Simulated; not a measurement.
An unnamed-code run. Input:

Unnamed-code input:
```yaml
crystal:
  lattice:
    - [7.6687401999, 0.0, 0.0]
    - [0.0, 3.8404289878, 0.0]
    - [-0.0006691088, 0.0, 7.669240509]
  atoms:
    - { symbol: Os, position: [0.9990224715, 0.0, 0.0008088192] }
    - { symbol: Ir, position: [0.9986831132, 0.5, 0.7522417397] }
    - { symbol: Os, position: [0.2498517197, 0.5, 0.0013268346] }
    - { symbol: Ir, position: [0.2511425924, 0.0, 0.7527317253] }
    - { symbol: Ir, position: [0.9990199802, 0.0, 0.4989265195] }
    - { symbol: Ir, position: [0.0000254051, 0.5, 0.2480646806] }
    - { symbol: Ir, position: [0.251756525, 0.5, 0.4980827777] }
    - { symbol: Os, position: [0.2509831908, 0.0, 0.2474351005] }
    - { symbol: Os, position: [0.5013396286, 0.0, 0.0010985379] }
    - { symbol: Ir, position: [0.5011906152, 0.5, 0.750919217] }
    - { symbol: Os, position: [0.7497839685, 0.5, 0.0002151027] }
    - { symbol: Os, position: [0.7492796886, 0.0, 0.7526988047] }
    - { symbol: Os, position: [0.500634266, 0.0, 0.4988731035] }
    - { symbol: Ir, position: [0.5000959238, 0.5, 0.2491468379] }
    - { symbol: Ir, position: [0.748197259, 0.5, 0.4999430085] }
    - { symbol: Os, position: [0.7489936525, 0.0, 0.2474871905] }
kpoints:
  mp_grid: { grid: [6, 11, 6] }
hamiltonian:
  xc: r2scan
  pseudopotentials: { paw: { folder: ./paw }, kind: paw }
scf:
  occupations: { method: gaussian, width: 0.1 }
relax:
  f_tol: 0.002
  max_steps: 60
  cell: { stress_tol: 0.015 }
output: { eigenvalues: true }
```

Output (shortened):

```
Relaxation: its limit of steps is 60 (relax.max_steps)
Pseudopotentials: kind: paw
Pseudopotential: Os, paw, valence charge 16
Pseudopotential: Ir, paw, valence charge 17
Functional definition: r2SCAN
Crystal: 16 atoms, lattice volume = 225.869 Å³
Basis set: ecut = 500 eV, 5663 PW (Γ), exchange–correlation on 240×120×240 points (64 copies of the dense FFT grid, shifted against one another)
Bands: 159, of which v1, the nominal top of the filled ones, is band 132 counted from 1 (131 counted from 0)
Symmetry: 2 space group operations
Space group: Pm (ITA 6), of the structure as read, at distance tolerance 6.1e-5 Å
k-points: 120 of 396 (time reversal used)
PAW frozen core: Os, regenerated for the run's functional
PAW frozen core: Ir, regenerated for the run's functional
Initial density: superposition of atomic densities (chi_scale 0.1, normalization cell)
Initial wavefunctions: pseudopotential atomic-orbital guess
Eigensolver: davidson
Functional: x = r2scan, c = r2scan; τ floored in thin density (d = 2e-4 eV/Å³)
all-band conjugate gradients solve this SCF's bands
SCF 1 converged in 13 iterations: F = -186790.254110 eV  dr2 = 1.36e-8
relax step   1: F+E_penalty+E_count = -186790.25411043 eV  Δ(F+E_penalty+E_count) = +0.000e0 eV  max|allowed force component| = 2.131e-2 eV/Å  Δτ_max = 0.0000 Å  P = +0.024 GPa  Ω = 225.869 Å³  (13 SCF iters, dr2 threshold 1.00e-7 eV, accepted)
density extrapolation: transplant  |δρ|_rms = 3.860e-2 e/Å³  SAD shift = 4.219e-3 e/Å³
Crystal: 16 atoms, lattice volume = 225.914 Å³
Initial density: handed on by an earlier stage of this run
Initial wavefunctions: those handed on with the density
SCF 2 converged in 7 iterations: F = -186790.254028 eV  dr2 = 2.59e-8
relax step   2: F+E_penalty+E_count = -186790.25402846 eV  Δ(F+E_penalty+E_count) = +8.196e-5 eV  max|allowed force component| = 2.093e-2 eV/Å  Δτ_max = 0.0022 Å  P = -0.055 GPa  Ω = 225.914 Å³  energy of the carried Pulay correction = -1.595e-5 eV  (7 SCF …
density extrapolation: transplant  |δρ|_rms = 3.860e-2 e/Å³  SAD shift = 2.127e-3 e/Å³
Crystal: 16 atoms, lattice volume = 225.884 Å³
SCF 3 converged in 11 iterations: F = -186790.254198 eV  dr2 = 4.11e-12
relax step   3: F+E_penalty+E_count = -186790.25419846 eV  Δ(F+E_penalty+E_count) = -8.804e-5 eV  max|allowed force component| = 4.433e-3 eV/Å  Δτ_max = 0.0011 Å  P = -0.003 GPa  Ω = 225.884 Å³  energy of the carried Pulay correction = -5.387e-6 eV  (11 SCF iters, accepted)
density extrapolation: transplant  |δρ|_rms = 3.860e-2 e/Å³  SAD shift = 1.063e-3 e/Å³
Crystal: 16 atoms, lattice volume = 225.883 Å³
SCF 4 converged in 7 iterations: F = -186790.254207 eV  dr2 = 6.84e-10
relax step   4: F+E_penalty+E_count = -186790.25420666 eV  Δ(F+E_penalty+E_count) = -8.196e-6 eV  max|allowed force component| = 1.039e-3 eV/Å  Δτ_max = 0.0006 Å  P = -0.001 GPa  Ω = 225.883 Å³  energy of the carried Pulay correction = -4.965e-6 eV  (7 SCF …
Crystal: 16 atoms, lattice volume = 225.883 Å³
Initial wavefunctions: pseudopotential atomic-orbital guess (no wavefunctions were taken with the density)
SCF 5 converged in 5 iterations: F = -186790.254212 eV  dr2 = 6.12e-12
relax step   5: F+E_penalty+E_count = -186790.25421217 eV  Δ(F+E_penalty+E_count) = -5.514e-6 eV  max|allowed force component| = 1.033e-3 eV/Å  Δτ_max = 0.0000 Å  P = -0.001 GPa  Ω = 225.883 Å³  stress off target by 1.69e-3 GPa  SCF on the basis re-selected …
SCF converged after 5 iterations
Stability not checked: this state was not tested for a lower state beside it, because too few of the mixer's solves of this state at the end of the SCF gave a …
Free energy (F): -186790.254212 eV
Harris-Foulkes:  -186790.254212 eV  (|F-HF|=0.00e0)
Internal energy: -186790.187746 eV  (E = F + TS)
E sigma→0 (E₀):  -186790.220979 eV
Entropy (-TS):   -0.066467 eV (-4.154 meV/atom)
Fermi energy:    25.557858 eV
--- Per-component energies (eV) ---
  E_band       = -1489.198246
  E_kinetic    = 8263.395110
  E_local      = -16190.291676  (includes V_loc(G=0)·N_el)
  E_nonlocal   = 3111.652132
  E_hartree    = 5955.381505
  E_xc         = -3490.821102
  E_vxc        = -4401.142315  (∫ρ·V_xc dr)
  E_paw        = -146937.850178  (= ΣΔE_a)
  E_vpaw       = -4448.784447  (= ΣTr[D̂ρ^β])
  E_aug_tail   = 0.004159  (compensation charges beyond the density's cutoff)
  E_vtau       = 265.205721  (kinetic-family band-sum trace: ∫τ·v_τ [+ j·A + Jᵃ·Aᵃ] dr)
  E_ewald      = -37496.040050
  E_core_change = -5.617646  (= ΣΔE_core)
  E_smearing   = -0.066467  (= −TS)
  E_closure    = 0.000000  (closes the sum)
  Σ components = -186790.254212   (vs F -186790.254212, Δ=0.00e0)
--- Forces (eV/Å), atoms counted from 1 ---
  atom   1  Os     0.00033607     0.00000000    -0.00045830
  atom   2  Ir     0.00044811     0.00000000    -0.00005209
  atom   3  Os     0.00041122     0.00000000    -0.00004387
  atom   4  Ir    -0.00018234     0.00000000     0.00003354
  atom   5  Ir     0.00017141     0.00000000     0.00052424
  atom   6  Ir     0.00077784     0.00000000    -0.00026487
  atom   7  Ir     0.00025698     0.00000000    -0.00008319
  atom   8  Os    -0.00068916     0.00000000     0.00018851
  atom   9  Os    -0.00028469     0.00000000     0.00039343
  atom  10  Ir    -0.00010704     0.00000000     0.00028791
  atom  11  Os    -0.00010633     0.00000000     0.00013631
  atom  12  Os    -0.00103322     0.00000000    -0.00032128
  atom  13  Os     0.00053357     0.00000000     0.00003710
  atom  14  Ir    -0.00004171     0.00000000    -0.00007009
  atom  15  Ir     0.00004830     0.00000000     0.00043764
  atom  16  Os    -0.00053876     0.00000000    -0.00074480
  max |Σ_I F_I| component: 2.49e-7 eV/Å
--- Stress (GPa, compression-positive) ---
       -0.000831       0.000000       0.001208
        0.000000      -0.001404       0.000000
        0.001208       0.000000       0.000015
  P = ⅓ Tr σ = -0.0007 GPa (-0.007 kbar)
  The stress holds the Pulay correction. Without it, at fixed plane waves, as pw.x and ABINIT print it: P = -0.0577 GPa
  The stress includes an estimate of the error left by incomplete SCF convergence (largest component 0.0000 GPa).
--- Band table (eV; the first three rows and the last of 120) ---
  k-point 0: bands = ["-69.4346", "-69.3625", "-69.3578", "-69.3218", "-69.2933", "-69.2499", "-69.2315", "-69.1686", "-63.0932", "-63.0501", "-63.0451", "-63.0204", "-63.0145", "-63.0086", "-62.9900", "-62.9880", "-25.7637", "-25.7505", "-25.7373", …
  k-point 1: bands = ["-69.4346", "-69.3625", "-69.3578", "-69.3218", "-69.2933", "-69.2499", "-69.2315", "-69.1686", "-63.0931", "-63.0503", "-63.0451", "-63.0214", "-63.0149", "-63.0063", "-62.9904", "-62.9885", "-25.7630", "-25.7492", "-25.7364", …
  k-point 2: bands = ["-69.4346", "-69.3625", "-69.3578", "-69.3218", "-69.2933", "-69.2499", "-69.2315", "-69.1686", "-63.0929", "-63.0506", "-63.0451", "-63.0230", "-63.0151", "-63.0020", "-62.9921", "-62.9891", "-25.7614", "-25.7465", "-25.7347", …
  k-point 119: bands = ["-69.4343", "-69.3603", "-69.3570", "-69.3207", "-69.2888", "-69.2439", "-69.2411", "-69.1725", "-63.0574", "-63.0549", "-63.0414", "-63.0286", "-63.0201", "-63.0083", "-63.0043", "-62.9946", "-25.8038", "-25.7734", "-25.7461", …
  band table: 159 of 159 bands, residual norms ≤ 1.0e-3 eV
--- Relaxed structure (4 steps of the walk, 3 accepted, 1 SCFs on fresh bases) ---
  F+E_penalty+E_count = -186790.25421217 eV   max|allowed force component| = 1.033e-3 eV/Å   (the final SCF, on the basis selected at the relaxed cell)
to start a new deck from the relaxed geometry:
  cell:  # Å, volume = 225.8827 Å³
    - [7.667621777995285, 1.4883200948717952e-19, -0.0004468531883115013]
    - [0.0, 3.8404220131007722, -2.680045745391821e-19]
    - [-0.0011158935570948474, -5.352114092633892e-19, 7.670847427602216]
  atoms:
    - { symbol: Os, position: [0.9991046984878378, 0.0, 0.0007793794778824146] }
    - { symbol: Ir, position: [0.9988166077287739, 0.49999999999999994, 0.7522024120302834] }
    - { symbol: Os, position: [0.24979910208810246, 0.49999999999999994, 0.0013165466456387452] }
    - { symbol: Ir, position: [0.25117209558681425, 0.0, 0.7528057203043669] }
    - { symbol: Ir, position: [0.9990612839165967, 0.0, 0.49884314004762126] }
    - { symbol: Ir, position: [2.7077896006342518e-5, 0.49999999999999994, 0.24806920325343862] }
    - { symbol: Ir, position: [0.2516365122053844, 0.49999999999999994, 0.49809967716993286] }
    - { symbol: Os, position: [0.2510560910240303, 0.0, 0.24750729407086483] }
    - { symbol: Os, position: [0.501515205168793, 0.0, 0.0011548031196017474] }
    - { symbol: Ir, position: [0.5011012689090454, 0.49999999999999994, 0.7509637176469112] }
    - { symbol: Os, position: [0.7496367750863998, 0.49999999999999994, 0.00012078971628540528] }
    - { symbol: Os, position: [0.749258079291532, 0.0, 0.752757989536344] }
    - { symbol: Os, position: [0.5006578373627608, 0.0, 0.49880374172331804] }
    - { symbol: Ir, position: [0.500107583033359, 0.49999999999999994, 0.24904015384075717] }
    - { symbol: Ir, position: [0.748126586812318, 0.49999999999999994, 0.49992961669356156] }
    - { symbol: Os, position: [0.7489231955022448, 0.0, 0.2476058145231903] }
```

Cost: roughly 2.0 core-hours on shared cores.

The start of the workflow was typed in or built on a structure type; neither database checked (COD, Materials Project) lists it. Its standing as an ambient phase is unchecked. The r²SCAN relaxation kept the symmetry of its start; its stability against distortions is not shown here. No spin polarisation was allowed. Spin–orbit coupling is left out wherever it is not named.

Potentials: the earlier of the program's two PAW sets. The files were generated under PBE; for other functionals the program regenerates the frozen cores, and for LDA and PBEsol the local potential too.

The unnamed code is a plane-wave DFT program.
